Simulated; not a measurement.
NaInSe₂:
Space group R-3m, hexagonal axes (No. 166); a = b = 4.038 Å, c = 21.170 Å, α = β = 90.00°, γ = 120.00°

```
atom  site  symmetry       x       y       z
----  ----  --------  ------  ------  ------
Na      3b       -3m  0.0000  0.0000  0.5000
Se      6c        3m  0.0000  0.0000  0.2598
In      3a       -3m  0.0000  0.0000  0.0000
```
(The calculation used a cell of 4 atoms; values per cell refer to that cell.)

Relaxed with PBE.

Which orbitals make up the states near the band edges in DFT-PBE with PAW potentials?

Top 1 eV of the valence band: Se 4p 95 %. Bottom 1 eV of the conduction band: In 5s 42 %, Se 4p 39 %, Na 3s 11 %, outside the projected shells 5 %. Projections are on Löwdin-orthogonalised atomic valence shells; empty p or d shells of many metals are not among them.

Tabulate the density of states.

States/eV per cell of 4 atoms, in 0.25 eV bins, energy from the valence-band maximum.

| E (eV) | total | Se 4p | In 5p | In 5s |
|---|---|---|---|---|
| -7.85 | 0.00 | 0.00 | 0.00 | 0.00 |
| -7.60 | 0.00 | 0.00 | 0.00 | 0.00 |
| -7.35 | 0.00 | 0.00 | 0.00 | 0.00 |
| -7.10 | 0.00 | 0.00 | 0.00 | 0.00 |
| -6.85 | 0.00 | 0.00 | 0.00 | 0.00 |
| -6.60 | 0.00 | 0.00 | 0.00 | 0.00 |
| -6.35 | 0.00 | 0.00 | 0.00 | 0.00 |
| -6.10 | 0.00 | 0.00 | 0.00 | 0.00 |
| -5.85 | 0.00 | 0.00 | 0.00 | 0.00 |
| -5.60 | 0.00 | 0.00 | 0.00 | 0.00 |
| -5.35 | 0.01 | 0.01 | 0.00 | 0.00 |
| -5.10 | 3.21 | 1.56 | 0.01 | 1.51 |
| -4.85 | 1.65 | 0.79 | 0.01 | 0.73 |
| -4.60 | 1.94 | 0.95 | 0.02 | 0.74 |
| -4.35 | 1.03 | 0.52 | 0.01 | 0.35 |
| -4.10 | 0.16 | 0.08 | 0.00 | 0.05 |
| -3.85 | 0.00 | 0.00 | 0.00 | 0.00 |
| -3.60 | 0.47 | 0.31 | 0.14 | 0.00 |
| -3.35 | 2.10 | 1.43 | 0.58 | 0.00 |
| -3.10 | 2.18 | 1.52 | 0.54 | 0.00 |
| -2.85 | 1.46 | 1.05 | 0.31 | 0.01 |
| -2.60 | 1.57 | 1.16 | 0.30 | 0.02 |
| -2.35 | 2.23 | 1.67 | 0.40 | 0.03 |
| -2.10 | 3.06 | 2.35 | 0.48 | 0.03 |
| -1.85 | 3.64 | 2.88 | 0.52 | 0.03 |
| -1.60 | 2.57 | 2.06 | 0.35 | 0.02 |
| -1.35 | 1.80 | 1.48 | 0.21 | 0.02 |
| -1.10 | 3.16 | 2.76 | 0.19 | 0.02 |
| -0.85 | 4.40 | 4.01 | 0.18 | 0.02 |
| -0.60 | 4.49 | 4.25 | 0.11 | 0.01 |
| -0.35 | 5.01 | 4.83 | 0.07 | 0.00 |
| -0.10 | 1.86 | 1.81 | 0.01 | 0.00 |
| 0.15 | 0.00 | 0.00 | 0.00 | 0.00 |
| 0.40 | 0.00 | 0.00 | 0.00 | 0.00 |
| 0.65 | 0.00 | 0.00 | 0.00 | 0.00 |
| 0.90 | 0.00 | 0.00 | 0.00 | 0.00 |
| 1.15 | 0.11 | 0.03 | 0.00 | 0.04 |
| 1.40 | 0.39 | 0.13 | 0.00 | 0.16 |
| 1.65 | 0.74 | 0.29 | 0.01 | 0.31 |
| 1.90 | 1.17 | 0.49 | 0.02 | 0.49 |
| 2.15 | 1.82 | 0.81 | 0.03 | 0.75 |
| 2.40 | 2.58 | 1.20 | 0.04 | 1.07 |
| 2.65 | 1.19 | 0.56 | 0.02 | 0.51 |
| 2.90 | 0.00 | 0.00 | 0.00 | 0.00 |
| 3.15 | 0.00 | 0.00 | 0.00 | 0.00 |
| 3.40 | 0.03 | 0.00 | 0.02 | 0.00 |
| 3.65 | 0.35 | 0.02 | 0.19 | 0.00 |
| 3.90 | 1.12 | 0.10 | 0.57 | 0.01 |
| 4.15 | 1.52 | 0.16 | 0.73 | 0.01 |
| 4.40 | 2.08 | 0.22 | 0.92 | 0.01 |
| 4.65 | 1.76 | 0.20 | 0.79 | 0.02 |
| 4.90 | 1.33 | 0.16 | 0.58 | 0.03 |
| 5.15 | 1.96 | 0.20 | 0.70 | 0.03 |
| 5.40 | 2.62 | 0.32 | 1.07 | 0.02 |
| 5.65 | 4.18 | 0.53 | 1.78 | 0.02 |

The workflow started from an entry of the Crystallography Open Database (COD). Whether it is the stable phase at ambient conditions was not checked. Symmetry was held in the PBE relaxation; whether a distortion lowers the energy is not shown. Spin–orbit coupling is left out wherever it is not named.

Potentials: the later of the program's two PAW sets.
